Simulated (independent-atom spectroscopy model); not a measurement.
# X-ray reflectivity of Hf / Ag / B₄C / NiO / Al₂O₃

Model calculation of the specular X-ray reflectivity by Parratt recursion with Névot-Croce roughness and Henke factors; no beam divergence or background; θ is the grazing angle of incidence, not 2θ. Photon energy 8047.8 eV; layers from the top.

| layer | density (g/cm³) | thickness (nm) | roughness of its top (nm) |
| --- | --- | --- | --- |
| Hf | 12.94 | 9 | 0.25 |
| Ag | 10.41 | 7.63 | 0.43 |
| B₄C | 2.51 | 8.57 | 0.66 |
| NiO | 6.17 | 8.99 | 0.74 |
| Al₂O₃ | 3.95 | substrate | 0.23 |

(θ (°), log₁₀ R): (0.080, -0.01), (0.110, -0.02), (0.140, -0.02), (0.170, -0.03), (0.200, -0.03), (0.230, -0.04), (0.260, -0.05), (0.290, -0.06), (0.320, -0.08), (0.350, -0.09), (0.380, -0.11), (0.410, -0.16), (0.440, -0.26), (0.470, -0.51), (0.500, -0.90), (0.530, -1.21), (0.560, -1.15), (0.590, -1.12), (0.620, -1.29), (0.650, -1.60), (0.680, -1.99), (0.710, -2.44), (0.740, -2.00), (0.770, -1.64), (0.800, -1.59), (0.830, -1.80), (0.860, -2.32), (0.890, -2.82), (0.920, -2.60), (0.950, -2.50), (0.980, -2.44), (1.010, -2.36), (1.040, -2.38), (1.070, -2.56), (1.100, -2.84), (1.130, -2.99), (1.160, -3.10), (1.190, -3.24), (1.220, -2.98), (1.250, -2.69)

The reflectivity stays below one half from 0.47° on. Away from its ends the grid shows 4 minima deeper than 0.02 in log₁₀ R, and log₁₀ R is -2.7 at 1.25°.
